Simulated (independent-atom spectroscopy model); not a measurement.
Angle-resolved photoemission from 0.85 nm IrO₂ on Si

Model calculation of the angle-resolved photoelectron peak ratio of a uniform film on a substrate, with effective attenuation lengths from TPP-2M inelastic mean free paths (nominal band gaps) corrected for elastic scattering by the single-scattering albedo, Dirac-Hartree-Slater cross sections, magic-angle geometry in the dipole approximation. Angles are from the surface normal. Film IrO₂ (10.81 g/cm³) on Si (2.33 g/cm³), photon energy 5414.7 eV, peaks Ir 3d5/2 (film) and Si 1s (substrate).

Attenuation lengths: 3.28 nm for the film peak in the film, 3.45 nm for the substrate peak in the film and 6.42 nm in the substrate.

The ratio is R = R∞·[1 − exp(−d/(L_f cos θ))]/exp(−d/(L_s cos θ)), with L_f and L_s the first two lengths and R∞ = 1.351 the ratio of the bulk signals, which holds the third.

| emission angle (°) | film/substrate ratio |
| --- | --- |
| 0 | 0.395 |
| 10 | 0.402 |
| 20 | 0.423 |
| 30 | 0.465 |
| 40 | 0.535 |
| 45 | 0.588 |
| 50 | 0.658 |
| 55 | 0.755 |
